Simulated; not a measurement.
A starting guess for Sn:

```
CELL_PARAMETERS angstrom
     -2.91590     2.91590     1.59095
      2.91590    -2.91590     1.59095
      2.91590     2.91590    -1.59095
ATOMIC_POSITIONS crystal
  Sn 0.75000 0.25000 0.50000
  Sn 0.00000 0.00000 0.00000
```

### Question
What pressure does r²SCAN+D4 (plane waves, PAW) find here?

### Answer
0.3 GPa.

### Question
Cell and atoms are relaxed under the start's symmetry. What changes?

### Answer
The volume grows by 0.5 % and the energy changes by 0 meV/atom; space group I4_1/amd. Structure at the end of this first relaxation, on a 12×12×12 k-mesh:
```
CELL_PARAMETERS angstrom
     -2.92474     2.92474     1.58975
      2.92474    -2.92474     1.58975
      2.92474     2.92474    -1.58975
ATOMIC_POSITIONS crystal
  Sn 0.75000 0.25000 0.50000
  Sn 0.00000 0.00000 0.00000
```

The cell was relaxed with r²SCAN+D4 under the symmetry of its start. The pairwise dispersion correction was not fitted to metals. Scalar-relativistic: spin–orbit coupling is off unless named, which matters more the heavier the elements.

Potentials: the later of the program's two PAW sets.
